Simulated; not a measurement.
With the unnamed program at the PBEsol level (PAW), HfSiO4 in the tetragonal phase (I4_1/amd; Hf on 4a, Si on 4b, O on 16h) relaxes to a = 6.583 Å, c = 5.967 Å. Si has 4 nearest neighbours from 1.63 Å (tetrahedral). Against the elements it lies at -3.20 eV/atom, with no fitted shifts.

The Kohn–Sham gap is 5.37 eV (indirect). The screened hybrid HSE06 puts the gap at 7.29 eV. Gap from PBEsol with spin–orbit coupling: 5.37 eV.

The bulk modulus is 2240 kbar. The relaxed-ion elastic constants in GPa are C11 = 428, C12 = 69.4, C13 = 151, C33 = 484, C44 = 109, C66 = 49.6. The elastic constants imply a Debye temperature near 593 K. Perturbation theory gives ε∞ = 3.92 (xx = yy), 4.16 (zz). Born charges are Hf +5.07, Si +3.56, O -2.16 e.

The cell was relaxed with PBEsol under the symmetry of its start. No spin polarisation was allowed. The references are the lowest solids computed at this level, not always the standard phases (solids in place of the gases). Scalar-relativistic: spin–orbit coupling is off unless named, which matters more the heavier the elements.

Potentials: the earlier of the program's two PAW sets. The files were generated under PBE; for other functionals the program regenerates the frozen cores, and for LDA and PBEsol the local potential too.
